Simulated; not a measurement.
Ti2AlN:
Space group P6₃/mmc (No. 194); a = 2.966 Å, b = 2.966 Å, c = 13.521 Å, α = 90.00°, β = 90.00°, γ = 120.00°

```tsv
atom	site	symmetry	x	y	z
Ti	4f	3m.	0.3333	0.6667	0.0849
Al	2d	-6m2	0.6667	0.3333	0.2500
N	2a	-3m.	0.0000	0.0000	0.0000
```

Relaxed at zero pressure with DFT-PBEsol with PAW potentials.

**Question.** The volume is raised by 6 % and shape and atoms relax at that volume. What pressure results, and how do the axes share the change?

**Answer.** -8.5 GPa; a 1.9 %, b 1.9 %, c 2.0 %; the energy rises by 21 meV/atom.

**Question.** Give the new structure.

**Answer.** 
Space group P6₃/mmc (No. 194); a = b = 3.0225 Å, c = 13.7977 Å, α = β = 90.00°, γ = 120.00°

```tsv
atom	site	symmetry	x	y	z
Ti	4f	3m.	0.3333	0.6667	0.0831
Al	2d	-6m2	0.6667	0.3333	0.2500
N	2a	-3m.	0.0000	0.0000	0.0000
```

The phase is kept; no other phase was compared at this pressure.

Space group P6_3/mmc. The workflow started from a Materials Project entry (that database holds measured and hypothetical structures alike); the Crystallography Open Database copy checked does not list it. Its standing as an ambient phase is unchecked. The PBEsol relaxation kept the symmetry of its start; of distortions, only those at the zone centre were tested. The run is not spin-polarised.

Potentials: the earlier of the program's two PAW sets. The files were generated under PBE; for other functionals the program regenerates the frozen cores, and for LDA and PBEsol the local potential too.
